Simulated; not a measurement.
MgS:
```cif
data_MgS
_chemical_formula_sum 'S1 Mg1'
_space_group_name_H-M_alt 'P 1'
_space_group_IT_number 1
_cell_length_a 3.95532
_cell_length_b 3.95532
_cell_length_c 3.95532
_cell_angle_alpha 60.000
_cell_angle_beta 60.000
_cell_angle_gamma 60.000
loop_
_space_group_symop_operation_xyz
  'x, y, z'
loop_
_atom_site_label
_atom_site_type_symbol
_atom_site_fract_x
_atom_site_fract_y
_atom_site_fract_z
_atom_site_occupancy
S1 S 0.75000 0.75000 0.75000 1
Mg1 Mg 0.00000 0.00000 0.00000 1
```

Relaxed with LDA.

Q: Decompose the optical modes at the zone centre into irreducible representations, and say which are infrared and Raman allowed.

A: Point group -43m: Γ_opt = T2. Infrared: T2. Raman: T2.

Q: Assign frequencies (DFPT, LDA in a plane-wave PAW code; without the LO–TO term).

A: T2 343 cm⁻¹.

Space group F-43m (zinc blende). The cell is a constructed one: a structure type filled with these elements; the Crystallography Open Database copy checked does not list it. COD files the formula under space group No. 225, so this cell is another polymorph or a model. Whether it is the stable phase at ambient conditions was not checked. Symmetry was held in the LDA relaxation; phonons on a q-mesh show no instability.

Potentials: the later of the program's two PAW sets.
